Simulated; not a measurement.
A starting guess for Ag:

```yaml
crystal:
  lattice:
    - [0.00000, 2.04500, 2.04500]
    - [2.04500, 0.00000, 2.04500]
    - [2.04500, 2.04500, 0.00000]
  atoms:
    - { symbol: Ag, position: [0.00000, 0.00000, 0.00000] }
```

Task: What pressure does PBE+D3(BJ) (plane waves, PAW) find here?

Result: -1.4 GPa.

Task: Cell and atoms are relaxed under the start's symmetry. What changes?

Result: The volume shrinks by 1.3 % and the energy changes by -1 meV/atom; space group Fm-3m. Structure at the end of this first relaxation, on a 14×14×14 k-mesh:
```yaml
crystal:
  lattice:
    - [0.00000, 2.03633, 2.03633]
    - [2.03633, 0.00000, 2.03633]
    - [2.03633, 2.03633, 0.00000]
  atoms:
    - { symbol: Ag, position: [0.00000, 0.00000, 0.00000] }
```

Symmetry was held in the PBE+D3(BJ) relaxation. No spin polarisation was allowed. The pairwise dispersion correction was not fitted to metals.

Potentials: the later of the program's two PAW sets.
